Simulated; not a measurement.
RaGe3 (TiAl3-type structure)

Level of theory: DFT, PBE, scalar-relativistic, no spin polarisation; plane waves to 600 eV with PAW datasets, 10×10×10 k-mesh, Gaussian smearing of 0.05 eV. The datasets are the program's generated set soft_2.

```
CELL_PARAMETERS angstrom
-2.41573 2.41573 4.62106
2.41573 -2.41573 4.62106
2.41573 2.41573 -4.62106
ATOMIC_POSITIONS crystal
Ra 0.00000 0.00000 0.00000
Ge 0.50000 0.50000 0.00000
Ge 0.75000 0.25000 0.50000
Ge 0.25000 0.75000 0.50000
```

This is a trial structure made by placing the elements on a prototype's sites, so it needn't be the stable form.

The cell is relaxed to zero pressure at this level.

Path: Γ–X–P–N–Γ–M–S | S0–Γ | X–R | G–M, with Γ = (0.000, 0.000, 0.000), X = (0.000, 0.000, 0.500), P = (0.250, 0.250, 0.250), N = (0.000, 0.500, 0.000), M = (0.500, 0.500, -0.500), S = (0.318, 0.682, -0.318), S0 = (-0.318, 0.318, 0.318), R = (-0.137, 0.137, 0.500), G = (0.500, 0.500, -0.137) in reciprocal vectors of the calculation's cell.

Task: Is it a metal or an insulator, and if it has a gap, where are the band edges on this path?

Result: A metal: bands cross the Fermi level.

Bands as a text map, energy in eV from the Fermi level (dashes), each leg drawn with the same width:
```
  2.86 |***  ****   *     ****   * ***  *      *       ** *******  **  **    
  2.57 |   * *   *   *   **       *   *  *   **     ** **        *****   *   
  2.29 |  * *     *   ***       *      *  ***     **  *           *   *******
  2.00 |     *     * *  * **   ***         ***   *   ***           ** *     *
  1.71 |            ******    **        ******* *   *                * *  ***
  1.43 |   *       *     ****                *******                    ***  
  1.14 |   *     **       ** **          * ** **                      **** **
  0.86 |    *  **          ***  *       * *  *  **          **********    *  
  0.57 |  *   *             **** *     *      *  *******                 *   
  0.29 |    *               ***       *  *     *  **  ***             * **   
  0.00 |**--**-------------*--**--****-------****---*----***-----------**-*--
 -0.29 |   * *            *     * **    *****   **   *  *             **   **
 -0.57 | *    *          *     ***      *         ****   *      *******      
 -0.86 |  *    ***** ****    **        *            *   *   ****     * **    
 -1.14 |  *         *****   *  *  *   **              ** *      *****    *   
 -1.43 |************   * **     *******              ***  ******      *   *  
 -1.71 | * * *    *     *  **  ***   *   *************  ***                **
 -2.00 |*     * **       *   **   *******    **   ****** ***         *       
 -2.29 |       *          *      ***           ***     *  * ****   **     *  
 -2.57 | *                *     *                       **      ***      *   
 -2.86 |  *   **         * *****                            *****  ***       
 -3.14 |   ***  **                                                    ***    
 -3.43 |          **    *                                                    
 -3.71 |            ****                                                     
 -4.00 |                                                                     
 -4.29 |                                                                     
 -4.57 |                                                                     
 -4.86 |                                                                     
        Γ      X      P      N      Γ      M      SS       ΓX      RG       M
```

No spin–orbit coupling, a notable omission for heavy elements. A displaced or strained copy of the relaxed cell lay 1.1 meV/atom lower, so the structure isn't a true minimum at this level, unless the mesh, which matters in a metal, makes it so.

Cost: of two timed runs behind this (PBE single point; inputs of 4 atoms), the shorter needed 41 s of wall time and the longer 1.7 min, on 2 threads of Arm Neoverse V1. Launch command: `dft run input.yaml --threads 2 --pin off --max-ram 3072MiB --backend cpu --events-out ev --progress --plain --runs-dir out`. The hosts were shared, and the program was a development build.
